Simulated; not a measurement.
BaO:
```yaml
crystal:
  lattice:
    - [0.00000, 2.77200, 2.77200]
    - [2.77200, 0.00000, 2.77200]
    - [2.77200, 2.77200, 0.00000]
  atoms:
    - { symbol: Ba, position: [0.00000, 0.00000, 0.00000] }
    - { symbol: O, position: [0.50000, 0.50000, 0.50000] }
```

Relaxed with r²SCAN.

**Question.** Map the electron localisation function on the plane through (0.000, 0.000, 0.000) spanned by u = [1, 0, 0] and v = [0, 1, -1] in lattice vectors, from r²SCAN in a plane-wave PAW code.

**Answer.** x is the fraction of u, y of v (the angle between them is 90°; rows are the nearest grid lines); atoms in the plane: Ba at (0.00, 0.00), O at (0.50, 0.50).
```
|  .%@@%=     =%@@%.  |
|  -%@@#-     -#@@%-  |
|.-*@@@*:     :*@@@*-.|
|%%@@@#-. .:. .-#@@@%%|
|@@@@#=..:=+=:..=#@@@@|
|@@@#=..:+###+:..=#@@@|
|%#*-..:*%%@%%*:..-*#%|
|=-:..:*%@@@@@%*:..:-=|
|    :+%@@%%%@@%+:    |
|   .=#%@%*=*%@%#=.   |
|   :+#@@%=:=%@@#+:   |
|   .=#%@%*=*%@%#=.   |
|    :+%@@%%%@@%+:    |
|=-:..:*%@@@@@%*:..:-=|
|%#*-..:*%%@%%*:..-*#%|
|@@@#=..:+###+:..=#@@@|
|@@@@#=..:=+=:..=#@@@@|
|%%@@@#-. .:. .-#@@@%%|
|.-*@@@*:     :*@@@*-.|
|  -%@@#-     -#@@%-  |
|  .%@@%=     =%@@%.  |
```
Scale: ten equal steps from -0.001 (start of ' ') to 0.871 (end of '@'), in the order ' .:-=+*#%@'; x runs from 0.000 to 1.00, y from 0.000 (bottom) to 1.00 (top).

The density is the valence pseudo-density with augmentation charge, so density and ELF within about 1 Å of a nucleus are not all-electron values.

Space group Fm-3m (rock salt). Symmetry was held in the r²SCAN relaxation; phonons on a q-mesh show no instability. Scalar-relativistic: spin–orbit coupling is off unless named, which matters more the heavier the elements.

Potentials: the later of the program's two PAW sets.
